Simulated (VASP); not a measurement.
In AlOs (CsCl type) the Os atom of the primitive cell, with all its periodic images, is moved by 0.06 Å along [111].

```
CELL_PARAMETERS angstrom
3.02000 0.00000 0.00000
0.00000 3.02000 0.00000
0.00000 0.00000 3.02000
ATOMIC_POSITIONS crystal
Os 0.01147 0.01147 0.01147
Al 0.50000 0.50000 0.50000
```

Method: VASP, PBE, plane waves, standard recommended PAW potentials.

Cutoff 312 eV; orbitals from an earlier step on the same cell; potentials Os_pv Al; PREC = Accurate; k-mesh 4×4×4 Γ-centred; Fermi–Dirac smearing of 0.1 eV; no spin polarisation; no spin–orbit coupling.

(1) What force results?

Answers

(1) The force on it along the displacement is -0.5099 eV/Å, a force constant of 8.50 eV/Å². The cell stands under a pressure of -2.4 GPa, which shifts the constant from its value at the relaxed volume.

| atom | Fx (eV/Å) | Fy (eV/Å) | Fz (eV/Å) |
| --- | --- | --- | --- |
| Os1 | -0.2944 | -0.2944 | -0.2944 |
| Al2 | 0.2944 | 0.2944 | 0.2944 |

The k-mesh is coarse, so these values belong to this mesh and can lie far from the converged ones.

Time and hardware: the VASP run behind this (2 atoms in its input) needed 2.3 s on one MPI rank (processor not recorded). The command was `vasp_std`. The host was shared with other jobs.
